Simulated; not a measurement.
With DFT-PBEsol with PAW potentials, BAs in the hexagonal phase (P6_422; B on 3c, As on 3d) relaxes to a = 3.429 Å, c = 7.403 Å. Its formation energy from the elements is 0.38 eV/atom, with no fitted shifts.

The Kohn–Sham gap is 0.31 eV (indirect). The valence maximum lies at Γ and the conduction minimum at M (3 equivalent valleys). HSE06 on the same cell gives 0.90 eV. Gap from PBEsol with spin–orbit coupling: 0.30 eV. The electron mass is 0.19, 0.32, 0.32 mₑ (principal values). The hole mass is 0.20, 0.41, 0.41 mₑ (principal values).

An equation-of-state fit gives a bulk modulus of 147 GPa. The relaxed-ion elastic constants in GPa are C11 = 335, C12 = 39.8, C13 = 65.6, C33 = 313, C44 = 169. The elastic constants imply a Debye temperature near 722 K. Perturbation theory gives ε∞ = 15.1 (xx = yy), 17.3 (zz). Letting the ions move raises it to ε0 = 15.4 (xx = yy), 17.3 (zz). Born charges are B -0.25, As +0.25 e. Without the LO–TO term the highest mode at Γ lies at 664 cm⁻¹.

The start of the workflow was typed in or built on a structure type; neither database checked (COD, Materials Project) lists it. It is not the phase usual at ambient conditions (space group No. 216). Symmetry was held in the PBEsol relaxation; its stability against distortions is not shown here. Its formation energy is positive at this level, so the cell may be metastable or incomplete. The references are the lowest solids computed at this level, not always the standard phases. Spin–orbit coupling is left out wherever it is not named.

Potentials: the earlier of the program's two PAW sets. The files were generated under PBE; for other functionals the program regenerates the frozen cores, and for LDA and PBEsol the local potential too.
